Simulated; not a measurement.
# Stress against strain in InAg₃

```
CELL_PARAMETERS angstrom
4.14400 0.00000 0.00000
0.00000 4.14400 0.00000
0.00000 0.00000 4.14400
ATOMIC_POSITIONS crystal
In 0.00000 0.00000 0.00000
Ag 0.00000 0.50000 0.50000
Ag 0.50000 0.00000 0.50000
Ag 0.50000 0.50000 0.00000
```

Atoms are numbered in the order listed.

Conventional cell: a = 4.144 Å, b = 4.144 Å, c = 4.144 Å, α = 90.00°, β = 90.00°, γ = 90.00°. Around In (atom 1) lie 12 Ag at 2.93 Å. Ag (atom 2) has 4 In at 2.93 Å and 8 Ag at 2.93 Å as nearest neighbours.

The cell is COD entry 1510013, as deposited and not checked against the literature; nothing was relaxed.

Spin–orbit coupling is left out, though it moves levels of the heavy atoms by tenths of an eV or more.

These are results of DFT, PBEsol, all-electron LAPW, scalar-relativistic, not measurements.

Settings: a Γ-centred 9×9×9 k mesh, Fermi–Dirac smearing of 0.05 eV, basis error target 0.5 meV/atom, no spin polarisation.

The strain is applied along the Cartesian axes of the cell as listed (the other components stay zero). Fractional coordinates are held (clamped ions).

σ is the change of stress from the unstrained cell, whose pressure is -0.30 GPa (positive in compression); in σ tension is positive, so slopes are stress–strain coefficients at that pressure. In a metal the k mesh adds noise.

Only quantities that a quadratic follows smoothly over the whole series are listed; rougher ones are left out.

```
εxx = εyy  σzz (GPa)  σxx (GPa)
  -0.0200      -4.64      -4.55
  -0.0100      -2.22      -2.09
   0.0000       0.00       0.00
   0.0200       3.90       3.39
```

Fit the series and read off the stiffness at zero strain.

Least-squares fits y = p0 + p1 x + p2 x² to the rows give σzz (GPa): p1 = 213, p2 = -930; σxx (GPa): p1 = 198, p2 = -1500. So 2 C12 = 213 GPa and C11 + C12 = 198 GPa.

One run, at εxx = εyy = 0.0100, is withheld. Predict its row.

The fits give 2.04, 1.85; the run gave 2.08, 1.78.

Timing: 5 timed runs behind this (inputs of 4 atoms) needed 76 s to 1.9 min of wall time each (median 1.7 min), on one thread of Arm Neoverse V2. Launch command: `dft run input.yaml --threads 1 --pin off --max-ram 4096MiB --backend cpu --events-out ev --progress --plain --runs-dir out`. The hosts were shared, and the program was a development build.
